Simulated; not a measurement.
## Property card for Sc2AlC

Sc₂AlC:
```
Sc2AlC
1.0
    3.28855     0.00000     0.00000
   -1.64427     2.84797     0.00000
    0.00000     0.00000    15.05027
Sc Al C
4 2 2
Direct
  0.66667   0.33333   0.91768
  0.33333   0.66667   0.08232
  0.33333   0.66667   0.41768
  0.66667   0.33333   0.58232
  0.33333   0.66667   0.75000
  0.66667   0.33333   0.25000
  0.00000   0.00000   0.00000
  0.00000   0.00000   0.50000
```

Space group P6_3/mmc (No. 194); conventional cell a = 3.289 Å, b = 3.289 Å, c = 15.050 Å, α = 90.00°, β = 90.00°, γ = 120.00°.

Method: r²SCAN (plane waves, PAW). Structure relaxed to zero pressure with the same functional. Other levels are named where they apply.

Cell and energy:

| Quantity | Value |
|---|---|
| Volume per atom | 17.62 Å³ |
| Density | 3.04 g/cm³ |
| Formation energy from the elements (no fitted shifts) | -0.54 eV/atom |

Electronic structure:

| Item | Value |
|---|---|
| Electronic character | metallic (no gap) |
| Density of states at the Fermi level | 0.38 states/eV per atom (mean over ±0.08 eV) |

Mechanics:

| Property | Value |
|---|---|
| Bulk modulus (Birch–Murnaghan fit) | 90.9 GPa |
| Pressure derivative B′ | 3.9 |
| Elastic constants (relaxed ions, GPa) | C11 = 183, C12 = 60.0, C13 = 32.6, C33 = 202, C44 = 50.3 |
| Mechanical stability | stable (all eigenvalues of C positive) |
| Hill bulk and shear moduli | 90.8 and 60.7 GPa |
| Young's modulus | 149 GPa |
| Poisson's ratio | 0.23 |
| Debye temperature from the elastic constants | 566 K |

Phonons:

| Quantity | Value |
|---|---|
| Highest zone-centre frequency | 552 cm⁻¹ |
| Zone-centre stability | no imaginary mode at Γ |

The workflow started from a Materials Project entry (that database holds measured and hypothetical structures alike); the Crystallography Open Database copy checked does not list it. Its standing as an ambient phase is unchecked. Symmetry was held in the r²SCAN relaxation. No spin polarisation was allowed. As this level gives no gap, shear constants depend on the k-mesh and smearing (Fermi–Dirac, 0.1 eV here). As this level gives no gap, phonon frequencies hold no LO–TO term and depend on the k-mesh and smearing (Fermi–Dirac, 0.1 eV here). The references are the lowest solids computed at this level, not always the standard phases.

Potentials: the later of the program's two PAW sets.
